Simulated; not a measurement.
Relaxed-ion elastic tensor of TeW (CsCl type, Pm-3m) in GPa (Voigt order), PBEsol (plane waves, PAW); density 14.38 g/cm³, 17.98 Å³ per atom.

```
361  109  109  0.0  0.0  0.0
109  361  109  0.0  0.0  0.0
109  109  361  0.0  0.0  0.0
0.0  0.0  0.0  122  0.0  0.0
0.0  0.0  0.0  0.0  122  0.0
0.0  0.0  0.0  0.0  0.0  122
```

**Question.** Is the crystal mechanically stable?

**Answer.** Yes: the smallest eigenvalue of C is 122 GPa.

**Question.** Work out the Voigt, Reuss and Hill averages.

**Answer.** K_V = 193, K_R = 193, K_H = 193; G_V = 124, G_R = 124, G_H = 124 GPa.

**Question.** Give Young's modulus, Poisson's ratio, Pugh's ratio and the universal anisotropy index.

**Answer.** E = 9KG/(3K + G) = 306 GPa; ν = 0.24; K/G = 1.56 (brittle by the Pugh limit of 1.75); A_U = 5G_V/G_R + K_V/K_R − 6 = 0.00.

**Question.** Estimate the sound speeds and the Debye temperature.

**Answer.** v_l = √((K + 4G/3)/ρ) = 4990 m/s, v_t = √(G/ρ) = 2930 m/s, mean 3250 m/s; Θ = (h/k)(3n/4πV)^(1/3) v_m = 370 K.

**Question.** Give the Zener ratio and Young's modulus along [100], [110] and [111].

**Answer.** A = 2C44/(C11 − C12) = 0.97; 1/E = S11 − 2(S11 − S12 − S44/2)Γ with Γ = 0, 1/4, 1/3 gives 311, 305, 303 GPa.

**Question.** Solve the Christoffel equation for the three sound speeds along [100], [110], [111].

**Answer.** Eigenvalues of C_ijkl n_j n_l equal ρv². In km/s, slowest first: [100] 2.92, 2.92, 5.01; [110] 2.92, 2.96, 4.98; [111] 2.95, 2.95, 4.98.

A made-up cell: these elements were put on the sites of a structure type; neither database checked (COD, Materials Project) lists it. Whether it is the stable phase at ambient conditions was not checked. The cell was relaxed with PBEsol under the symmetry of its start; whether a distortion lowers the energy is not shown. The run is not spin-polarised. As this level gives no gap, shear constants depend on the k-mesh and smearing (Fermi–Dirac, 0.1 eV here). Spin–orbit coupling is left out wherever it is not named.

Potentials: the earlier of the program's two PAW sets. The files were generated under PBE; for other functionals the program regenerates the frozen cores, and for LDA and PBEsol the local potential too.
